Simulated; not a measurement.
ZnGeN2:
```
CELL_PARAMETERS angstrom
      5.44584     0.00000     0.00000
      0.00000     6.40917     0.00000
      0.00000     0.00000     5.18724
ATOMIC_POSITIONS crystal
  N  0.06726 0.11139 0.35985
  N  0.93274 0.88861 0.85985
  N  0.43274 0.61139 0.85985
  N  0.56726 0.38861 0.35985
  Zn 0.08402 0.62466 0.99964
  Zn 0.91598 0.37534 0.49964
  Zn 0.41598 0.12466 0.49964
  Zn 0.58402 0.87534 0.99964
  Ge 0.07724 0.12545 0.99994
  Ge 0.92276 0.87455 0.49994
  Ge 0.42276 0.62545 0.49994
  Ge 0.57724 0.37455 0.99994
  N  0.09670 0.63894 0.39056
  N  0.90330 0.36106 0.89056
  N  0.40330 0.13894 0.89056
  N  0.59670 0.86106 0.39056
```

Tensor components refer to the Cartesian frame of this cell.

### Question
Give the proper piezoelectric stress tensor with relaxed ions from PBEsol in a plane-wave PAW code.

### Answer
In C/m², rows x, y, z, Voigt columns; mesh uncertainty up to 0.00.
```
 0.00   0.00   0.00   0.00  -0.30   0.00
 0.00   0.00   0.00  -0.27   0.00   0.00
-0.43  -0.43   0.67   0.00   0.00   0.00
```

The elastic tensor of the same run (GPa):

```
 320   126  89.2   0.0   0.0   0.0
 126   313  95.2   0.0   0.0   0.0
89.2  95.2   368   0.0   0.0   0.0
 0.0   0.0   0.0  87.7   0.0   0.0
 0.0   0.0   0.0   0.0  79.8   0.0
 0.0   0.0   0.0   0.0   0.0   100
```

### Question
Convert to strain constants d = e·S.

### Answer
In pC/N:
```
 0.0   0.0   0.0   0.0  -3.8   0.0
 0.0   0.0   0.0  -3.1   0.0   0.0
-1.4  -1.6   2.6   0.0   0.0   0.0
```

Space group Pna2_1. The PBEsol relaxation kept the symmetry of its start. Signs of piezoelectric constants follow the polarity of the cell as given.

Potentials: the later of the program's two PAW sets.
